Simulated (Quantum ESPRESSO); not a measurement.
```yaml
crystal:
  lattice:
    - [3.87647, 0.00000, 0.00000]
    - [0.00000, 3.87647, 0.00000]
    - [0.00000, 0.00000, 6.84262]
  atoms:
    - { symbol: Ca, position: [0.00000, 0.50000, 0.80483] }
    - { symbol: Ca, position: [0.50000, 0.00000, 0.19517] }
    - { symbol: Cl, position: [0.50000, 0.00000, 0.64510] }
    - { symbol: Cl, position: [0.00000, 0.50000, 0.35490] }
    - { symbol: F, position: [0.50000, 0.50000, 0.00000] }
    - { symbol: F, position: [0.00000, 0.00000, 0.00000] }
```
Geometry: a computed entry of the Materials Project; it was not checked against measured cells. It is CaClF in P4/nmm; whether this form has been observed was not checked. Stability against distortions was not tested.

A lattice sum over point charges, one formal value an element (Ca +2, Cl -1, F -1), with no Sternheimer factor, costs far less than a self-consistent run. Taken along the main axis of each site's self-consistent tensor, it gives:

| site | V along that axis, point charges (a.u.) |
|---|---|
| Ca (atoms 1, 2) | -0.001 |
| Cl (atoms 3, 4) | -0.006 |
| F (atoms 5, 6) | 0.005 |

How do the values of the PAW reconstruction of the field gradient on a scalar-relativistic PBE ground state (a modified build of Quantum ESPRESSO, JTH datasets) compare?


```tsv
site	Vzz, PAW (a.u.)	PAW over point charges
Ca	0.067	–
Cl	-0.215	34
F	0.075	15
```
  Cores are frozen. Against all-electron runs on small test molecules, this scheme's |Vzz| missed by −3 to −9 % on Cl, −6 to +4 % (−29 % in KF) on F. Ca had no test against all-electron runs.
